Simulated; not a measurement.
The relaxed structure here is a generated cell of Sb: the first start was made by placing the elements on the sites of a structure type, and the end was not matched to a known phase here, so it may be hypothetical. Known forms of Sb include space group No. 166.

One stationary structure of Sb. All values below come from PBEsol (plane waves to 420 eV, PAW, scalar-relativistic).

```
CELL_PARAMETERS angstrom
      5.07216     0.00000     0.00000
     -2.53608     4.39262     0.00000
      0.00000     0.00000     5.95750
ATOMIC_POSITIONS crystal
  Sb 0.00000 0.00000 0.25000
  Sb 0.00000 0.00000 0.75000
  Sb 0.33333 0.66667 0.25000
  Sb 0.66667 0.33333 0.75000
```

Q: Determine the symmetry and give the standard cell with its independent sites.

A: Space group P6₃/mmc (No. 194); a = b = 5.072 Å, c = 5.957 Å, α = β = 90.00°, γ = 120.00°

```csv
atom,site,symmetry,x,y,z
Sb,2b,-6m2,0.0000,0.0000,0.2500
Sb,2c,-6m2,0.3333,0.6667,0.2500
```

Q: Give the shortest distances between elements (the closest pairs, up to four, under 3.6 Å).

A: Sb–Sb 2.93 Å.

Volume per atom: 33.18 Å³
Density: 6.09 g/cm³
Band gap: zero (metallic)
Density of states at the Fermi level: about 0.54 states/eV/atom (0.05 eV Fermi–Dirac broadening, 11×11×8 k-mesh)

No spin polarisation in the result.

The run could not lower the symmetry of its start; a shaken copy of this end point relaxes with PBEsol to R-3m (No. 166), 0.40 eV/atom lower.
